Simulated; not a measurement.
**A decomposition energy, worked out: Y2AlN3**

The calculation used DFT PBE, scalar-relativistic, plane waves, PAW. All cells share a 420 eV cutoff and Γ-centred k meshes spaced at most about 0.3 Å⁻¹ (2π included). No spin polarisation.

Energies over the elements count from the elements' standard structures at the same level (N₂ as a molecule), with no fitted energy shifts.

All energies are static (0 K, no zero-point motion).

A trial structure of Y2AlN3 (reached from: Y and Al ordered on zinc blende sites; relaxed: space group I-4m2 (No. 119), a = 3.787 Å, c = 12.293 Å) has a formation energy of -1.274 eV/atom. At its composition the lowest mixture among the elements and 11 reference phases computed alike (others may be missing) consists of these:

```tsv
phase	source	ΔE_f (eV/atom)
AlN (P6_3mc)	COD	-1.368
YN (Fm-3m)	textbook type	-1.699
```

**Question.** Write the balanced decomposition and find its energy per atom, per formula unit and per mole of formula units.

**Answer.** Balancing Y, Al and N gives Y2AlN3 → AlN + 2 YN. The left side holds 6 atoms, and the products take 2/6 (AlN) and 4/6 (YN) of them. The mixture therefore lies at 2/6 × (-1.368) + 4/6 × (-1.699) = -1.589 eV/atom. The reaction energy is -1.589 − (-1.274) = -0.315 eV/atom. Times 6 atoms that is -1.890 eV per Y2AlN3, and times 96.485 it is -182 kJ per mole of Y2AlN3. Decomposition is downhill, so the trial structure is unstable against this mixture.
